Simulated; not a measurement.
LiNbO3 in space group R-3c (No. 167; Li on 6a, Nb on 6b, O on 18e) under volume change, DFT-r²SCAN with PAW potentials, shape and atoms relaxed at each volume.

```
V (Å³/atom)  E − E(relaxed) (meV/atom)  P (GPa)  gap on the k-mesh (eV)
-----------  -------------------------  -------  ----------------------
9.666                             51.3    18.82                    3.21
9.984                             21.4    11.45                    3.16
10.303                             5.0     5.23                    3.09
10.622                             0.0     0.00                    2.99
10.940                             4.5    -4.40                    2.88
11.259                            16.8    -8.03                    2.78
11.577                            35.7   -10.99                    2.68
```

What does a third-order Birch–Murnaghan fit give for V₀, B₀ and B′?

V₀ = 10.62 Å³/atom, B₀ = 158 GPa, B′ = 4.9.

How does the gap respond to pressure, by a quadratic fit in ln V over all seven volumes?

dE_g/d ln V ≈ -3.1 eV, so dE_g/dP = −(dE_g/d ln V)/B₀ ≈ 19 meV/GPa (for the gap sampled on this mesh). The points next to equilibrium alone give a somewhat steeper slope, since the gap levels off under compression.

The first step of the workflow began from a Materials Project structure, measured or hypothetical; the Crystallography Open Database files this formula in space group No. 167, but the cells were not matched. It is not the phase usual at ambient conditions (space group No. 161). The cell was relaxed with r²SCAN under the symmetry of its start. At this level the phase is dynamically unstable (imaginary phonons). The run is not spin-polarised. Spin–orbit coupling is left out wherever it is not named.

Potentials: the earlier of the program's two PAW sets. The files were generated under PBE; for other functionals the program regenerates the frozen cores, and for LDA and PBEsol the local potential too.
